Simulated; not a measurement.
Bi2Se3, one structure, two calculations

Cell: a structure deposited in the COD, its atoms then relaxed with PBE in this cell.

```
Bi Se
1.0
     1.96496    1.13447    9.14266
    -1.96496    1.13447    9.14266
     0.00000   -2.26894    9.14266
Bi Se
2 3
Direct
  0.59732 0.59732 0.59732
  0.40268 0.40268 0.40268
  0.79544 0.79544 0.79544
  0.20456 0.20456 0.20456
  0.00000 0.00000 0.00000
```

Sites (sets of like atoms) are named by element and the number of their first atom in this list.

First run. Level of theory: DFT, PBE, plane waves and PAW, scalar-relativistic, 420 eV cutoff, Γ-centred 14×14×14 k-points, Fermi–Dirac smearing 0.05 eV.

```csv
site,atom,V_zz (10²¹ V/m²),η
Bi,1,2.53,0.00
Se3,3,4.21,0.00
Se5,5,9.43,0.00
```

Second run. The same atoms and settings, except that the functional is r2SCAN and the cutoff is 500 eV.

Task: What does the second run give?

Result: 

```
site  atom  V_zz     η  change of V_zz
  Bi     1  3.01  0.00           +0.48
 Se3     3  3.73  0.00           -0.48
 Se5     5  9.58  0.00           +0.15
```

The largest change of V_zz is on Se3, from 4.21 to 3.73. In per cent, |V_zz| changes by +19 on Bi, -11 to +2 on Se (all sites that start above 2). The first run finds no gap above 0.1 eV, the second does.

Spin–orbit coupling is left out, which by the program's warning shifts gradients at and beside heavy atoms such as Bi by some per cent, and by up to a factor of two.
For the first run: At this cell the PBE pressure is 12 GPa, so with PBE the cell would grow if it were relaxed. The entry's cell may itself be off. With no gap above 0.1 eV, as in a metal, the gradients can converge slowly in k. Semilocal functionals make gaps too small and can close them, so the real compound need not be a metal.
For the second run: At this cell the r2SCAN pressure is 11 GPa, so with r2SCAN the cell would grow if it were relaxed. The entry's cell may itself be off. The largest force is 0.4 eV/Å, so the atoms aren't at the calculated equilibrium and relaxing them would move these values. With a gap of 0.25 eV under a smearing of 0.05 eV the band edges are partly filled, so small gradients can hang on the smearing and the k-mesh.

Of two timed runs behind this (inputs of 5 atoms), the shorter took 2.3 min of wall time and the longer 3.6 min, on one thread of Intel Xeon 6975P-C (Granite Rapids). Launch command: `dft run input.yaml --threads 1 --pin off --max-ram 3072MiB --backend cpu --events-out ev --progress --plain --runs-dir out`. The hosts were shared, so the times are rough. The program was a development build.
